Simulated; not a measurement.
This cell of NaInSe2 (space group R-3m) is off equilibrium:

```
CELL_PARAMETERS angstrom
      1.96865     1.13660     6.90693
     -1.96865     1.13660     6.90693
      0.00000    -2.27320     6.90693
ATOMIC_POSITIONS crystal
  Na 0.50000 0.50000 0.50000
  In 0.00000 0.00000 0.00000
  Se 0.74112 0.74112 0.74112
  Se 0.25888 0.25888 0.25888
```

Method: PBEsol (plane waves to 420 eV, PAW, scalar-relativistic). k mesh 10×10×10 (Γ-centred), Fermi-Dirac smearing 0.05 eV. E stands for the smeared free energy. Stress and pressure are positive under compression. NaInSe2 was relaxed with its symmetry unable to fall.

### Question
What is the stress tensor (GPa)?

### Answer
```
   1.25     0.00     0.00
   0.00     1.25     0.00
   0.00     0.00     0.95
```
The pressure, a third of the trace, is 1.15 GPa.

### Question
It is the relaxed cell scaled evenly to V/V₀ = 0.975, atoms relaxed where free. What is its energy relative to the relaxed cell?

### Answer
2.1 meV/atom.

(A scan under strain: stresses follow from slopes of the energy per volume, elastic moduli from its curvatures.)
